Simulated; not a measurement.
RbI:
```
CELL_PARAMETERS angstrom
      0.00000     3.74405     3.74405
      3.74405     0.00000     3.74405
      3.74405     3.74405     0.00000
ATOMIC_POSITIONS crystal
  Rb 0.00000 0.00000 0.00000
  I  0.50000 0.50000 0.50000
```

Relaxed with PBE. Special points in fractions of this cell's reciprocal vectors: Γ (0.000, 0.000, 0.000); X (0.500, 0.000, 0.500); U (0.625, 0.250, 0.625); K (0.375, 0.375, 0.750); L (0.500, 0.500, 0.500); W (0.500, 0.250, 0.750).

List the band energies nearest the valence-band maximum at these points for PBE with spin–orbit coupling in a plane-wave PAW code.

In eV from the valence-band maximum; about four levels below and three above (degenerate sets whole), none deeper than 8.9 eV; points with the same levels are listed once.

```csv
k,below,above
Γ,0.00 0.00 0.00 0.00,3.46 3.46 5.96 5.96 5.96 5.96
X,-0.52 -0.52 -0.24 -0.24,4.58 4.58 5.39 5.39
U,-0.59 -0.59 -0.38 -0.38,5.20 5.20 6.17 6.17
L,-0.70 -0.70 -0.32 -0.32,5.32 5.32 6.74 6.74
W,-0.51 -0.51 -0.50 -0.50,5.84 5.84 5.93 5.93
```

Space group Fm-3m (rock salt). The PBE relaxation kept the symmetry of its start; phonons on a q-mesh show no instability.

Potentials: the later of the program's two PAW sets.
